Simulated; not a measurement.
Problem. BPO4 in space group I-4 (No. 82; B on 2d, P on 2a, O on 8g) is relaxed with DFT-r²SCAN with PAW potentials. What lattice parameters of the conventional cell result?

Solution. a = 4.351 Å, c = 6.660 Å.

Problem. Give the free coordinates with the occupied sites.

Solution. In one choice of origin and axes:

| atom | site | symmetry | x | y | z |
|---|---|---|---|---|---|
| B | 2d | -4.. | 0.5000 | 0.0000 | 0.2500 |
| P | 2a | -4.. | 0.0000 | 0.0000 | 0.0000 |
| O | 8g | 1 | 0.2586 | 0.1384 | 0.1269 |

Problem. Is it a metal or does it have a gap at this level?

Solution. A gap of 8.25 eV, indirect.

The workflow started from a Materials Project entry (that database holds measured and hypothetical structures alike); the Crystallography Open Database files this formula in space group No. 82, but the cells were not matched. Its standing as an ambient phase is unchecked. Symmetry was held in the r²SCAN relaxation; its stability against distortions is not shown here.

Potentials: the earlier of the program's two PAW sets.
